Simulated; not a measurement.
A relaxed structure of FeCo. All values below come from PBEsol (plane waves to 420 eV, PAW, scalar-relativistic).

```xyz
2
Lattice="2.8001 0.0000 0.0000 0.0000 2.8001 0.0000 0.0000 0.0000 2.8001" Properties=species:S:1:pos:R:3 pbc="T T T"
Fe     0.0000     0.0000     0.0000
Co     1.4001     1.4001     1.4001
```

### Question
Determine the symmetry and give the standard cell with its independent sites.

### Answer
Space group Pm-3m (No. 221); a = b = c = 2.8001 Å, α = β = γ = 90.00°

| atom | site | symmetry | x | y | z |
|---|---|---|---|---|---|
| Fe | 1a | m-3m | 0.0000 | 0.0000 | 0.0000 |
| Co | 1b | m-3m | 0.5000 | 0.5000 | 0.5000 |

This is the CsCl type.

### Question
Give the shortest distances between elements (the closest pairs, up to four, under 3.6 Å).

### Answer
Co–Fe 2.42 Å; Co–Co 2.80 Å; Fe–Fe 2.80 Å.

```yaml
volume_per_atom: 10.98 Å³
density: 8.68 g/cm³
band_gap: no gap (metallic)
Density of states at the Fermi level: about 0.77 states/eV/atom (0.05 eV Fermi–Dirac broadening, 17×17×17 k-mesh)
magnetic_moment: net 2.22 μB/atom, ferromagnetic
```

Spin state reached: ferromagnetic (net 2.22 μB/atom), from parallel starting moments; other spin orders were not run from this start.

It was reached from a disturbed copy of a P4₂/mnm (No. 136) cell, against which it lies -0.72 eV/atom.
